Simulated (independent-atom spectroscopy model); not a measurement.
Simulated: angle-resolved photoelectron peak ratio of a uniform film on a substrate, with effective attenuation lengths from TPP-2M inelastic mean free paths (nominal band gaps) corrected for elastic scattering by the single-scattering albedo, Dirac-Hartree-Slater cross sections, magic-angle geometry in the dipole approximation. Angles are from the surface normal. Film Cr (6.42 g/cm³) on GaAs (5.32 g/cm³), photon energy 1486.7 eV, peaks Cr 2p3/2 (film) and Ga 2p3/2 (substrate).

Attenuation lengths: 1.34 nm for the film peak in the film, 0.642 nm for the substrate peak in the film and 0.826 nm in the substrate.

Question: The model is R = R∞·[1 − exp(−d/(L_f cos θ))]/exp(−d/(L_s cos θ)), with L_f and L_s the lengths of the film and substrate peaks in the film, and R∞ = 1.942 the ratio of the two bulk signals. How thick is the film?

| emission angle (°) | film/substrate ratio |
| --- | --- |
| 0 | 1.89 |
| 10 | 1.94 |
| 20 | 2.11 |
| 30 | 2.45 |
| 40 | 3.11 |
| 45 | 3.66 |
| 50 | 4.48 |
| 55 | 5.79 |

Answer: d = 0.62 nm. At normal emission 1 − exp(−d/L_f) = 0.371 and exp(−d/L_s) = 0.381, which gives R ≈ 1.89.
